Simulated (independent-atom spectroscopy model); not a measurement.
Model calculation of the angle-resolved photoelectron peak ratio of a uniform film on a substrate, with effective attenuation lengths from TPP-2M inelastic mean free paths (nominal band gaps) corrected for elastic scattering by the single-scattering albedo, Dirac-Hartree-Slater cross sections, magic-angle geometry in the dipole approximation. Angles are from the surface normal. Film CaF₂ (3.06 g/cm³) on Si (2.33 g/cm³), photon energy 1486.7 eV, peaks F 1s (film) and Si 2s (substrate).

Attenuation lengths: 2.11 nm for the film peak in the film, 3.28 nm for the substrate peak in the film and 2.75 nm in the substrate.

Problem. The model is R = R∞·[1 − exp(−d/(L_f cos θ))]/exp(−d/(L_s cos θ)), with L_f and L_s the lengths of the film and substrate peaks in the film, and R∞ = 3.356 the ratio of the two bulk signals. How thick is the film?

| emission angle (°) | film/substrate ratio |
| --- | --- |
| 0 | 0.706 |
| 10 | 0.717 |
| 20 | 0.753 |
| 30 | 0.819 |
| 40 | 0.931 |
| 45 | 1.01 |
| 50 | 1.12 |
| 55 | 1.26 |

Solution. d = 0.43 nm. At normal emission 1 − exp(−d/L_f) = 0.185 and exp(−d/L_s) = 0.877, which gives R ≈ 0.706.
